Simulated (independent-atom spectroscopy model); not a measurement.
# X-ray reflectivity of Ti / Si₃N₄ / Be / MoSe₂ / SiO₂

Calculated: specular X-ray reflectivity by Parratt recursion with Névot-Croce roughness and Henke factors; no beam divergence or background; θ is the grazing angle of incidence, not 2θ. Photon energy 10000 eV; layers from the top.

| layer | density (g/cm³) | thickness (nm) | roughness of its top (nm) |
| --- | --- | --- | --- |
| Ti | 4.33 | 34.1 | 0.39 |
| Si₃N₄ | 2.75 | 1.95 | 0.65 |
| Be | 1.68 | 6.45 | 0.65 |
| MoSe₂ | 6.46 | 19.2 | 0.59 |
| SiO₂ | 2.2 | substrate | 0.63 |

(θ (°), log₁₀ R): (0.060, -0.01), (0.070, -0.02), (0.080, -0.02), (0.090, -0.02), (0.100, -0.02), (0.110, -0.03), (0.120, -0.03), (0.130, -0.03), (0.140, -0.04), (0.150, -0.04), (0.160, -0.05), (0.170, -0.05), (0.180, -0.06), (0.190, -0.07), (0.200, -0.08), (0.210, -0.10), (0.220, -0.15), (0.230, -0.16), (0.240, -0.24), (0.250, -0.54), (0.260, -2.10), (0.270, -0.47), (0.280, -0.38), (0.290, -0.60), (0.300, -1.51), (0.310, -1.56), (0.320, -1.24), (0.330, -1.24), (0.340, -1.08), (0.350, -1.05), (0.360, -1.32), (0.370, -2.13), (0.380, -1.82), (0.390, -1.34), (0.400, -1.29), (0.410, -1.52), (0.420, -2.13), (0.430, -2.77), (0.440, -2.24), (0.450, -2.19), (0.460, -2.47), (0.470, -2.40), (0.480, -2.07), (0.490, -1.98), (0.500, -2.20), (0.510, -3.05), (0.520, -3.05), (0.530, -2.19), (0.540, -1.95), (0.550, -1.99)

The reflectivity stays below one half from 0.25° on. Away from its ends the grid shows 6 minima deeper than 0.02 in log₁₀ R, and log₁₀ R is -2.0 at 0.55°.
